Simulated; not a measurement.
Gd:
```
CELL_PARAMETERS angstrom
      3.62807     0.00000     0.00000
     -1.81404     3.14200     0.00000
      0.00000     0.00000     5.88484
ATOMIC_POSITIONS crystal
  Gd 0.33333 0.66667 0.75000
  Gd 0.66667 0.33333 0.25000
```
The run is spin-polarised.

This is the r²SCAN+D4-relaxed structure.

### Question
All from plane-wave PAW r²SCAN+D4, unless another level is named. Predict the magnetic order.

### Answer
ferromagnetic.

Space group P6_3/mmc (hcp (Mg type)). Symmetry was held in the r²SCAN+D4 relaxation. Spin order of the final state: ferromagnetic, chosen from 4 collinear starts compared on coarse meshes (ties went to the first, and starts can fall back to one state), not a proven ground state. Textbook magnetic order: ferromagnetic. Caveat: open 4f shells can settle in a state that is not the lowest. Other orbital occupations within this spin state were not tried. No Hubbard U is applied. The pairwise dispersion correction was not fitted to metals. Scalar-relativistic: spin–orbit coupling is off unless named, which matters more the heavier the elements.

Potentials: the later of the program's two PAW sets.
